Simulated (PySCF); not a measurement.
A molecule has these computed properties:

dipole moment (PBE/def2-TZVPD, PySCF; gas phase, geometry B3LYP-D3(BJ)/def2-SVP): 1.22 D
mean static polarisability (PBE/def2-TZVPD, PySCF; gas phase, geometry B3LYP-D3(BJ)/def2-SVP): 73.8 bohr³
highest occupied level (PBE0/def2-TZVPD, PySCF; gas phase, geometry B3LYP-D3(BJ)/def2-SVP): -5.71 eV
orbital gap (PBE/def2-TZVPD, PySCF; gas phase, geometry B3LYP-D3(BJ)/def2-SVP): 3.22 eV
dipole moment (PBE0/def2-TZVPD, PySCF; gas phase, geometry B3LYP-D3(BJ)/def2-SVP): 1.28 D
mean static polarisability (PBE0/def2-TZVPD, PySCF; gas phase, geometry B3LYP-D3(BJ)/def2-SVP): 71.6 bohr³
highest occupied level (PBE/def2-TZVPD, PySCF; gas phase, geometry B3LYP-D3(BJ)/def2-SVP): -4.68 eV
orbital gap (PBE0/def2-TZVPD, PySCF; gas phase, geometry B3LYP-D3(BJ)/def2-SVP): 5.01 eV

Q: Which substance is it?
(A) H2Te (SMILES [TeH2])
(B) Cl3Te+ (SMILES Cl[Te+](Cl)Cl)
(C) CdTe (SMILES [Cd]=[Te])
(D) C2H6Te (SMILES C[Te]C)

A: D, C2H6Te (SMILES C[Te]C). The others differ: Cl3Te+ (SMILES Cl[Te+](Cl)Cl) has highest occupied level -13.52 eV (PBE/def2-TZVPD, PySCF) and orbital gap 4.04 eV (PBE/def2-TZVPD, PySCF); CdTe (SMILES [Cd]=[Te]), run as a closed-shell singlet with no triplet tried, has orbital gap 0.24 eV (PBE/def2-TZVPD, PySCF; gas phase, geometry PBE0-D3(BJ)/def2-TZVP) and dipole moment 5.22 D (PBE0/def2-TZVPD, PySCF; gas phase, geometry PBE0-D3(BJ)/def2-TZVP); H2Te (SMILES [TeH2]) has dipole moment 0.09 D (PBE/def2-TZVPD, PySCF; gas phase, geometry PBE-D3(BJ)/def2-TZVPD) and dipole moment 0.17 D (PBE0/def2-TZVPD, PySCF; gas phase, geometry PBE0-D3(BJ)/def2-TZVPD).
